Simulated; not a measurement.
## Formation energy of rocksalt-structured AcTe

Method: r²SCAN, scalar-relativistic; no spin polarisation; PAW, 600 eV, 10×10×10 k-mesh, Gaussian smearing of 0.05 eV; PAW files: the program's generated set soft_2.

The start was a prototype's sites filled with these elements, not a measured cell.

The structure is cubic, space group Fm-3m (No. 225). The conventional cell has a = 6.701 Å, b = 6.701 Å, c = 6.701 Å, α = 90.00°, β = 90.00°, γ = 90.00°. Around Ac (site symmetry m-3m) lie 6 Te at 3.35 Å. Te (site symmetry m-3m) is surrounded by 6 Ac at 3.35 Å. (Neighbours are counted to 15 % beyond the shortest distance.)

The elements were computed in their standard states with the same datasets, cutoff and functional (metals past bismuth relaxed, though not below 94.5 % of their measured volumes, the rest of the way estimated from pressure and bulk modulus). Absolute energies hang on the potentials; compare differences alone.

Energy of the relaxed cell (2 atoms, smearing extrapolated to zero): -23041.057 eV. Elements, in eV/atom: Ac -16042.717, Te -6994.823.

Task: What is the formation energy?

Result: [-23041.057 − (1 × -16042.717 + 1 × -6994.823)] / 2 = -1.76 eV/atom, or -170 kJ per mole of atoms.

The value is for 0 K, without zero-point energy. A negative value shows stability against the elements alone, not against other compounds or structures.

The calculation's cell holds 37 valence electrons, an odd number. Without magnetic order each band takes two, so one stays part-filled and the crystal must be a metal. A formal count (Ac³⁺, Te²⁻) leaves 1 electron a formula unit beyond the anions' closed shells. It goes into the bands above the anion p states, which fits the metal found.

No spin–orbit coupling, a notable omission for heavy elements. Spin polarisation wasn't tried.

Time and hardware: 6 of the runs behind this (r2SCAN single point; inputs of 2 atoms) took 11 to 40 s of wall time each (median 12 s), on 2 threads (processor not recorded). The program was a development build.
